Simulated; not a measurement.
# Rb2LiNb2Te2O12: Nb-93 nuclear quadrupole resonance

Cell: a computed structure from the Materials Project (it need not be an observed phase), taken as it stands.

```xyz
19
Lattice="7.4539 0.0000 0.0000 3.7135 6.4966 0.0000 3.6311 2.2296 6.1884" Properties=species:S:1:pos:R:3 pbc="T T T"
Rb    7.1770    6.6341    2.5947
Rb    7.3939    2.2695    4.7794
Li    7.0559    2.3542    1.6969
Nb    3.8861    4.2429    2.9251
Nb    9.1965    5.4993    5.8655
Te    5.4871    5.4824    6.1480
Te    3.6156    2.2229    6.1275
O    13.3485    7.3421    5.6626
O     5.2919    3.4432    1.9459
O     8.8306    7.4045    5.7026
O     9.7959    3.4883    1.8346
O    11.2765    5.9541    1.8848
O     7.3163    4.9134    5.7289
O     1.4105    1.3965    0.5041
O     9.7197    5.1570    4.1432
O     6.0145    1.3408    0.3757
O     5.0983    5.1580    4.2656
O     3.6262    2.6923    4.1779
O     7.4798    3.7833    0.3837
```

Sites (sets of like atoms) are named by element and the number of their first atom in this list.

The numbers come from a DFT calculation (r2SCAN, plane waves and PAW, scalar-relativistic, 500 eV cutoff, Γ-centred 6×6×6 k-points, Fermi–Dirac smearing 0.05 eV).

Nb-93: I = 9/2, Q = -320.0 mb (year-2017 value). Static lattice, zero field.

**Question.** At which frequencies do the Nb-93 NQR lines lie?

**Answer.** For I = 9/2 and η = 0 the lines are |C_Q|/24 times 1, 2, 3 and 4; η shifts the lowest up most. At large η the states mix, and weaker lines appear at sums of the main ones; lines under 5 % of the strongest are left out.

```
site  atoms  V_zz (10²¹ V/m²)  C_Q (MHz)     η        line frequencies (MHz)
 Nb4      4             -3.55       27.4  0.53        2.15, 2.67, 3.23, 4.46
 Nb5      5             -3.71       28.7  0.97  2.91, 3.00, 4.28, 4.39, 5.91
```

At this cell the r2SCAN pressure is -6 GPa, so with r2SCAN the cell would shrink if it were relaxed. The entry's cell may itself be off. The largest force is 0.8 eV/Å, so the atoms aren't at the calculated equilibrium and relaxing them would move these values. With no gap above 0.1 eV, as in a metal, the gradients can converge slowly in k. Without spin–orbit coupling (the program notes it for Nb) the gradients can shift by some per cent, and by up to a factor of two, as the program warns. Semilocal functionals can leave a metal where correlation in the d or f shell opens a gap in the real compound, and that would change the values at and beside Nb.

Run time: the run behind this (19 atoms in its input) needed 8.6 min on 2 threads of Arm Neoverse V2, with a peak memory of 3.2 GiB. The command was `dft run input.yaml --threads 2 --pin off --max-ram 5120MiB --backend cpu --events-out ev --progress --plain --runs-dir out`. The host was shared with other jobs. The program was a development build.
